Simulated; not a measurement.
TiRu (CsCl type)

```yaml
crystal:
  lattice:
    - [3.02098, 0.00000, 0.00000]
    - [0.00000, 3.02098, 0.00000]
    - [0.00000, 0.00000, 3.02098]
  atoms:
    - { symbol: Ti, position: [0.00000, 0.00000, 0.00000] }
    - { symbol: Ru, position: [0.50000, 0.50000, 0.50000] }
```

The numbers are results of LDA (plane waves to 420 eV, PAW, scalar-relativistic), not measurements. Harmonic phonons by density-functional perturbation theory on a 16×16×16 k mesh, in cm⁻¹ and rounded to 5; i marks imaginary ones, q is in fractions of the reciprocal vectors of the cell shown, and the three acoustic modes at Γ are left out. TiRu is run without spin polarisation. TiRu was relaxed with its symmetry unable to fall.

Does any mode at Γ, X = (0.5, 0.0, 0.0), M = (0.5, 0.5, 0.0), R = (0.5, 0.5, 0.5) come out imaginary?

No imaginary mode at these points (lowest 170 cm⁻¹ at M = (0.5, 0.5, 0.0)); other wave vectors were not tested.

Predict the phonon wavenumbers at Γ, X = (0.5, 0.0, 0.0), M = (0.5, 0.5, 0.0), R = (0.5, 0.5, 0.5).


| q | wavenumbers (cm⁻¹) |
|---|---|
| Γ | 235 (×3) |
| X = (0.5, 0.0, 0.0) | 170 (×2), 170 (×2), 225, 385 |
| M = (0.5, 0.5, 0.0) | 170, 195, 210 (×2), 300 (×2) |
| R = (0.5, 0.5, 0.5) | 230 (×3), 280 (×3) |
